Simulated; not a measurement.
Property card for two-dimensional Hf2F2N

Hf2F2N:
```
CELL_PARAMETERS angstrom
      3.26581     0.00000     0.00000
     -1.63291     2.82828     0.00000
      0.00000     0.00000    36.00000
ATOMIC_POSITIONS crystal
  F  0.33333 0.66667 0.43097
  Hf 0.66667 0.33333 0.46822
  N  0.00000 0.00000 0.50000
  Hf 0.33333 0.66667 0.53178
  F  0.66667 0.33333 0.56903
```
The layer is periodic in x and y and isolated along z.

Method: plane-wave PAW PBE. Lattice and atoms are relaxed at this level; other levels are named.

### Structure

```yaml
In-plane lattice: a = 3.266 Å
distance_between_the_outermost_nuclei: 4.97 Å
```

### Electronic structure

```yaml
electronic_character: metallic
work_function: 3.23 eV
Gap with spin–orbit coupling: none
```

### Phonons

```yaml
highest_zone_centre_frequency: 18.51 THz
Dynamical stability at Γ: no clearly imaginary mode
```

Space group P-3m1 (M2XT2 MXene (fcc sites)-type). The layer was typed in or built on a layer type; whether it exists free-standing was not checked. Symmetry was held in the PBE relaxation. The workflow began spin-polarised and lost its moments. As this level gives no gap, phonon frequencies hold no LO–TO term and depend on the k-mesh and smearing (Fermi–Dirac, 0.1 eV here). Spin–orbit coupling is left out wherever it is not named.

Potentials: the later of the program's two PAW sets.
